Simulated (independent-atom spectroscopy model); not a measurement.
Calculated: angle-resolved photoelectron peak ratio of a uniform film on a substrate, with effective attenuation lengths from TPP-2M inelastic mean free paths (nominal band gaps) corrected for elastic scattering by the single-scattering albedo, Dirac-Hartree-Slater cross sections, magic-angle geometry in the dipole approximation. Angles are from the surface normal. Film Nb₂O₅ (4.58 g/cm³) on InP (4.81 g/cm³), photon energy 1486.7 eV, peaks O 1s (film) and In 3d5/2 (substrate).

Attenuation lengths: 1.66 nm for the film peak in the film, 1.79 nm for the substrate peak in the film and 1.98 nm in the substrate.

Question: The model is R = R∞·[1 − exp(−d/(L_f cos θ))]/exp(−d/(L_s cos θ)), with L_f and L_s the lengths of the film and substrate peaks in the film, and R∞ = 0.4873 the ratio of the two bulk signals. How thick is the film?

| emission angle (°) | film/substrate ratio |
| --- | --- |
| 0 | 79.1 |
| 10 | 85.6 |
| 20 | 110 |
| 30 | 174 |

Answer: d = 9.1 nm. At normal emission 1 − exp(−d/L_f) = 0.996 and exp(−d/L_s) = 0.00614, which gives R ≈ 79.1.
